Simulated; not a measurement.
A run. Input:

Input:
```yaml
crystal:
  lattice:
    - [3.5419208032, 0.0, 0.0]
    - [-1.7709604016, 3.0673933937, 0.0]
    - [0.0, 0.0, 6.6983752256]
  atoms:
    - { symbol: Ti, position: [0.0, 0.0, 0.0] }
    - { symbol: Se, position: [0.3333333333, 0.6666666667, 0.2310064788] }
    - { symbol: Se, position: [0.6666666667, 0.3333333333, 0.7689935212] }
kpoints:
  mp_grid: { grid: [13, 13, 6] }
  band_path:
    path:
      - [[0.0, 0.0, 0.0], [0.5, 0.0, 0.0], [0.3333333333, 0.3333333333, 0.0], [0.0, 0.0, 0.0], [0.0, 0.0, 0.5], [0.5, 0.0, 0.5], [0.3333333333, 0.3333333333, 0.5], [0.0, 0.0, 0.5]]  # Γ-M-K-Γ-A-L-H-A
      - [[0.5, 0.0, 0.5], [0.5, 0.0, 0.0]]  # L-M
      - [[0.3333333333, 0.3333333333, 0.5], [0.3333333333, 0.3333333333, 0.0]]  # H-K
    npoints: 12
basis: { xc_grid: 2 }
hamiltonian:
  xc: pbe
  pseudopotentials: { kind: paw }
scf:
  n_extra_bands: 8
  convergence: { dr2_threshold: 0.0000000001 }
  occupations: { method: gaussian, width: 0.05 }
checkpoint: { write: metal.run }
output:
  forces: true
  stress: true
  eigenvalues: true
  cutoff_correction: 700 eV
  dos:
    e_range: [-15.0, 12.0]
    de: 0.05
    nscf_kmesh: { grid: [20, 20, 10] }
    projected: { site_lists: { cell: [Se, Ti] } }
```

Output (shortened):

```
Pseudopotential: Ti, paw, valence charge 12
Pseudopotential: Se, paw, valence charge 16
Functional definition: PBE
Crystal: 3 atoms, lattice volume = 72.774 Å³
Basis set: ecut = 420 eV, 1397 PW (Γ), exchange–correlation on 48×48×90 points (8 copies of the dense FFT grid, shifted against one another)
Bands: 30, of which v1, the nominal top of the filled ones, is band 22 counted from 1 (21 counted from 0)
Symmetry: 12 space group operations
Space group: P-3m1 (ITA 164), of the structure as read, at distance tolerance 4.2e-5 Å
k-points: 112 of 1014
SCF iter   1: F=—  HF=-13441.202346 eV  |F-HF|=—  |Δ(HF+E_count)|=         —  Δρ=3.26e-3  dr2=1.56e-2  ethr=1.77e-3  ⟨swp⟩=5.9  Hψ=14119  notcnv=0  defer=34
preconditioner: auto → LDOS
SCF iter   2: F=—  HF=-13441.203833 eV  |F-HF|=—  |Δ(HF+E_count)|=   1.49e-3  Δρ=3.87e-3  dr2=2.35e-2  ethr=3.55e-5  ⟨swp⟩=2.0  Hψ=4902  notcnv=0  defer=324
SCF iter   3: F=—  HF=-13441.201473 eV  |F-HF|=—  |Δ(HF+E_count)|=   2.36e-3  Δρ=3.64e-4  dr2=3.00e-4  ethr=3.55e-5  ⟨swp⟩=2.0  Hψ=3852  notcnv=0  defer=324
SCF iter   4: F=—  HF=-13441.201456 eV  |F-HF|=—  |Δ(HF+E_count)|=   1.69e-5  Δρ=1.30e-4  dr2=2.23e-5  ethr=6.82e-7  ⟨swp⟩=2.0  Hψ=3789  notcnv=0  defer=324
SCF iter   5: F=—  HF=-13441.201525 eV  |F-HF|=—  |Δ(HF+E_count)|=   6.95e-5  Δρ=1.79e-5  dr2=1.21e-7  ethr=5.08e-8  ⟨swp⟩=2.0  Hψ=3915  notcnv=0  defer=324
SCF iter   6: F=—  HF=-13441.201527 eV  |F-HF|=—  |Δ(HF+E_count)|=   1.29e-6  Δρ=4.76e-6  dr2=1.05e-8  ethr=2.75e-10  ⟨swp⟩=2.0  Hψ=5381  notcnv=0  defer=324
SCF iter   7: F=—  HF=-13441.201527 eV  |F-HF|=—  |Δ(HF+E_count)|=   8.92e-9  Δρ=1.26e-6  dr2=1.52e-9  ethr=2.39e-11  ⟨swp⟩=2.0  Hψ=5385  notcnv=0  defer=324
SCF iter   8: F=-13441.201527 eV  HF=-13441.201527 eV  |F-HF|=3.64e-11  |Δ(HF+E_count)|=  2.11e-10  Δρ=2.80e-7  dr2=3.35e-11  ethr=1.00e-12  ⟨swp⟩=7.4  Hψ=16196  notcnv=0
SCF 1 converged in 8 iterations: F = -13441.201527 eV  dr2 = 3.35e-11
NSCF: frozen V_eff on 111 k-points
NSCF: frozen V_eff on 396 k-points
SCF converged after 8 iterations
Free energy (F): -13441.201527 eV
Harris-Foulkes:  -13441.201527 eV  (|F-HF|=3.64e-11)
Internal energy: -13441.199924 eV  (E = F + TS)
E sigma→0 (E₀):  -13441.200725 eV
Entropy (-TS):   -0.001603 eV (-0.534 meV/atom)
Estimated correction to a cutoff of 700 eV: -0.002687 eV
Fermi energy:    8.004556 eV
--- Per-component energies (eV) ---
  E_band       = -991.276303
  E_kinetic    = 508.380005
  E_local      = -6592.797895  (includes V_loc(G=0)·N_el)
  E_nonlocal   = -1185.208672
  E_hartree    = 3164.063036
  E_xc         = -306.504118
  E_vxc        = -319.065721  (∫ρ·V_xc dr)
  E_paw        = -4868.840913  (= ΣΔE_a)
  E_vpaw       = 269.290825  (= ΣTr[D̂ρ^β])
  E_aug_tail   = -0.001094  (compensation charges beyond the density's cutoff)
  E_ewald      = -4160.290272
  E_smearing   = -0.001603  (= −TS)
  E_closure    =  0.000000  (closes the sum)
  Σ components = -13441.201527   (vs F -13441.201527, Δ=0.00e0)
  [band-id]    e_kinetic+e_local+e_nonlocal+2·e_hartree+e_vxc+e_vpaw+e_augmentation_tail = -991.276480   (vs E_band -991.276303, Δ=-1.77e-4)
--- Forces (eV/Å), atoms counted from 1 ---
  atom   1  Ti     0.00000000     0.00000000     0.00000000
  atom   2  Se     0.00000000     0.00000000    -0.00217318
  atom   3  Se     0.00000000     0.00000000     0.00217318
  max |Σ_I F_I| component: 9.25e-18 eV/Å
--- Stress (GPa, compression-positive) ---
       -0.000871       0.000000       0.000000
        0.000000      -0.000871       0.000000
        0.000000       0.000000      -0.004366
  P = ⅓ Tr σ = -0.0020 GPa (-0.020 kbar)
--- Band table (eV; the first three rows and the last of 112) ---
  k-point 0: bands = ["-49.6192", "-39.1900", "-39.1900", "-39.1897", "-39.1897", "-39.1712", "-39.1712", "-39.1709", "-39.1709", "-39.1614", "-39.1611", "-25.8440", "-25.8286", "-25.8286", "-5.6579", "-4.6043", "3.1801", "5.8251", "5.8251", "7.4499", …
  k-point 1: bands = ["-49.6192", "-39.1900", "-39.1900", "-39.1897", "-39.1897", "-39.1712", "-39.1712", "-39.1709", "-39.1709", "-39.1614", "-39.1611", "-25.8440", "-25.8286", "-25.8286", "-5.6336", "-4.6426", "3.3218", "5.8282", "5.8282", "7.0315", …
  k-point 2: bands = ["-49.6192", "-39.1900", "-39.1900", "-39.1897", "-39.1897", "-39.1712", "-39.1712", "-39.1709", "-39.1709", "-39.1614", "-39.1611", "-25.8440", "-25.8286", "-25.8286", "-5.5792", "-4.7244", "3.6692", "5.8343", "5.8343", "6.3112", …
  k-point 111: bands = ["-49.6116", "-39.1892", "-39.1888", "-39.1887", "-39.1884", "-39.1716", "-39.1715", "-39.1712", "-39.1710", "-39.1603", "-39.1603", "-25.8936", "-25.8806", "-25.8224", "-4.0799", "-4.0794", "3.8574", "4.0127", "4.4237", "5.2592", …
```

Cost: about 70 core-seconds (a rough figure) on shared cores.

The PBE relaxation kept the symmetry of its start. The run is not spin-polarised. A crystal of weakly bound layers computed without a dispersion correction: the cell and the soft elastic constants depend strongly on that. Spin–orbit coupling is left out wherever it is not named.

Potentials: the later of the program's two PAW sets.

The program is a plane-wave DFT code.
